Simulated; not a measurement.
# CoO, first-principles data

CoO:
```cif
data_Co2O2
_chemical_formula_sum 'Co2 O2'
_space_group_name_H-M_alt 'P 1'
_space_group_IT_number 1
_cell_length_a 2.74817
_cell_length_b 2.74817
_cell_length_c 5.35195
_cell_angle_alpha 90.000
_cell_angle_beta 90.000
_cell_angle_gamma 120.000
loop_
_space_group_symop_operation_xyz
  'x, y, z'
loop_
_atom_site_label
_atom_site_type_symbol
_atom_site_fract_x
_atom_site_fract_y
_atom_site_fract_z
_atom_site_occupancy
Co1 Co 0.00000 0.00000 0.00000 1
Co2 Co 0.00000 0.00000 0.50000 1
O1 O 0.33333 0.66667 0.25000 1
O2 O 0.66667 0.33333 0.75000 1
```
The run is spin-polarised; directions of the spins, atom by atom: ↑ ↓ 0 0.

Space group P6_3/mmc (No. 194), NiAs type; conventional cell a = b = 2.748 Å, c = 5.352 Å, α = β = 90.00°, γ = 120.00°.

Method: PBEsol (plane waves, PAW). Geometry: relaxed at this level of theory. Other levels are named where they apply.

**Cell and energy**

Volume per atom: 8.75 Å³
Density: 7.11 g/cm³
Formation energy from the elements (no fitted shifts): -0.60 eV/atom

**Electronic structure**

- Electronic character = metallic (no gap)
- Density of states at the Fermi level = 0.95 states/eV per atom (mean over ±0.08 eV)

**Magnetism**

* **Magnetic order**: antiferromagnetic
* **Net moment**: 0.00 μB per atom

**Mechanics**

- Bulk modulus (Birch–Murnaghan fit) = 208 GPa
- Pressure derivative B′ = 4.3

The start of the workflow was typed in or built on a structure type; neither database checked (COD, Materials Project) lists it. It is not the phase usual at ambient conditions (space group No. 225). The PBEsol relaxation kept the symmetry of its start, as lowered by the spin order; its stability against distortions is not shown here. The final state is antiferromagnetic, chosen from 5 collinear starts compared on coarse meshes (ties went to the first, and starts can fall back to one state), not a proven ground state. No Hubbard U is applied. The compound may be a true metal, but semilocal functionals without U, or a wrong spin order, can also close a gap. Point labels and valley counts follow the cell and symmetry of the run, lower than the named group. The references are the lowest solids computed at this level, not always the standard phases (solids in place of the gases).

Potentials: the earlier of the program's two PAW sets. The files were generated under PBE; for other functionals the program regenerates the frozen cores, and for LDA and PBEsol the local potential too.
